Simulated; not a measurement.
WO₃:
```cif
data_O3W
_chemical_formula_sum 'W1 O3'
_space_group_name_H-M_alt 'P 1'
_space_group_IT_number 1
_cell_length_a 3.82616
_cell_length_b 3.82616
_cell_length_c 3.82616
_cell_angle_alpha 90.000
_cell_angle_beta 90.000
_cell_angle_gamma 90.000
loop_
_space_group_symop_operation_xyz
  'x, y, z'
loop_
_atom_site_label
_atom_site_type_symbol
_atom_site_fract_x
_atom_site_fract_y
_atom_site_fract_z
_atom_site_occupancy
W1 W 0.00000 0.00000 0.00000 1
O1 O 0.50000 0.00000 0.00000 1
O2 O 0.00000 0.00000 0.50000 1
O3 O 0.00000 0.50000 0.00000 1
```

Relaxed with PBE.

### Question
Which orbitals make up the states near the band edges in PBE (plane waves, PAW)?

### Answer
Top 1 eV of the valence band: O 2p 99 %. Bottom 1 eV of the conduction band: W 5d 82 %, O 2p 17 %. Projections are on Löwdin-orthogonalised atomic valence shells; empty p or d shells of many metals are not among them.

### Question
Tabulate the density of states.

### Answer
States/eV per cell of 4 atoms, in 0.25 eV bins, energy from the valence-band maximum.

```tsv
E (eV)	total	O 2p	W 5d	O 2s
-7.13	0.00	0.00	0.00	0.00
-6.88	2.82	1.68	1.00	0.01
-6.63	1.72	1.09	0.51	0.02
-6.38	1.72	1.12	0.46	0.04
-6.13	1.22	0.83	0.27	0.03
-5.88	1.02	0.71	0.21	0.03
-5.63	1.01	0.71	0.20	0.03
-5.38	1.34	0.93	0.32	0.04
-5.13	2.94	1.93	0.87	0.05
-4.88	2.74	1.80	0.82	0.04
-4.63	2.53	1.66	0.79	0.03
-4.38	2.62	1.75	0.79	0.03
-4.13	3.26	2.27	0.88	0.04
-3.88	3.43	2.41	0.90	0.04
-3.63	4.05	2.80	1.15	0.03
-3.38	4.06	2.96	0.99	0.02
-3.13	2.65	2.07	0.49	0.02
-2.88	2.16	1.73	0.35	0.02
-2.63	1.71	1.38	0.27	0.02
-2.38	1.56	1.27	0.23	0.01
-2.13	1.88	1.62	0.21	0.02
-1.88	1.70	1.51	0.14	0.01
-1.63	3.70	3.43	0.19	0.03
-1.38	4.31	4.08	0.16	0.03
-1.13	5.43	5.27	0.08	0.02
-0.88	3.20	3.14	0.03	0.01
-0.63	2.62	2.59	0.01	0.00
-0.38	2.44	2.42	0.01	0.00
-0.13	2.15	2.15	0.00	0.00
0.12	0.00	0.00	0.00	0.00
0.37	0.00	0.00	0.00	0.00
0.62	0.03	0.00	0.03	0.00
0.87	0.26	0.02	0.24	0.00
1.12	0.56	0.08	0.47	0.00
1.37	0.53	0.10	0.42	0.00
1.62	0.61	0.14	0.46	0.00
1.87	0.75	0.20	0.54	0.00
2.12	0.85	0.24	0.59	0.00
2.37	0.91	0.28	0.62	0.00
2.62	1.00	0.32	0.66	0.00
2.87	1.26	0.42	0.80	0.00
3.12	1.39	0.48	0.87	0.00
3.37	1.55	0.56	0.94	0.00
3.62	2.10	0.78	1.25	0.00
3.87	3.03	1.16	1.76	0.00
4.12	3.07	1.19	1.75	0.00
4.37	1.88	0.72	1.04	0.00
4.62	1.52	0.59	0.82	0.00
4.87	1.28	0.50	0.68	0.00
5.12	1.08	0.43	0.56	0.00
5.37	0.35	0.14	0.18	0.00
```

Space group Pm-3m (ReO3 type). The cell is a constructed one: a structure type filled with these elements; the Crystallography Open Database copy checked does not list it. COD files the formula under space group No. 2, 14, 62, 129, 130, 191, so this cell is another polymorph or a model. Whether it is the stable phase at ambient conditions was not checked. Symmetry was held in the PBE relaxation. At this level the phase is dynamically unstable (imaginary phonons). The run is not spin-polarised. No Hubbard U is applied. Spin–orbit coupling is left out wherever it is not named.

Potentials: the later of the program's two PAW sets.
